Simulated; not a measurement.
According to DFT-r²SCAN with PAW potentials, YIn in the CsCl type structure (Pm-3m) relaxes to a = 3.756 Å. Against the elements it lies at -0.62 eV/atom, with no fitted shifts.

Electronic character: metallic (no gap).

The workflow started from a Materials Project entry (that database holds measured and hypothetical structures alike); the Crystallography Open Database files this formula in space group No. 221, but the cells were not matched. Its standing as an ambient phase is unchecked. Symmetry was held in the r²SCAN relaxation; whether a distortion lowers the energy is not shown. No spin polarisation was allowed. The references are the lowest solids computed at this level, not always the standard phases. Spin–orbit coupling is left out wherever it is not named.

Potentials: the earlier of the program's two PAW sets. The files were generated under PBE; for other functionals the program regenerates the frozen cores, and for LDA and PBEsol the local potential too.
